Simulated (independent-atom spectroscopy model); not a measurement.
**Microprobe k-ratios of DySi₂Ir₂**

Material: DySi₂Ir₂, density 12.356 g/cm³ (from a cell in the Crystallography Open Database). k-ratios are calculated against notional pure-element standards by Monte Carlo with 8000 tracks; absorption is included, secondary fluorescence is not, and H to Be give no line.

Beam 15 keV at normal incidence, take-off angle 40°.

```
 line  mass share (%)  k-ratio  k / mass fraction  escaping fraction  mean depth (nm)
Dy Lα            26.9    0.259               0.96               0.95              110
Si Kα             9.3   0.0818               0.88               0.59              150
Ir Mα            63.7    0.503               0.79               0.63              150
```

Run: 0.54 s of CPU time on 1 thread of Intel(R) Xeon(R) Processor @ 2.60GHz (shared host), peak memory 0.87 GiB. The time includes the standards where they had not yet been cached.
